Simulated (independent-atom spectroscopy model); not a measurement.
Electron backscattering and penetration of Rb₂AgMoCl₆

Material: Rb₂AgMoCl₆, density 3.457 g/cm³ (from a DFT-relaxed cell). Monte Carlo simulation with 6000 electron tracks, free-atom Dirac elastic cross sections and the Joy-Luo stopping power; no straggling, secondaries or channelling.

Beam tilt 45° from the normal.

```csv
beam (keV),backscatter coefficient,mean exit energy / beam energy,depth holding 99 % of tracks (nm),median deposition depth (nm),radius holding 90 % of exits (nm)
15,0.42,0.74,1500,430,950
25,0.42,0.75,3600,1000,2200
30,0.42,0.75,5000,1400,3000
```

Run: 2.0 s of CPU time on 1 thread of Intel(R) Xeon(R) Processor @ 2.60GHz (shared host), peak memory 0.87 GiB.
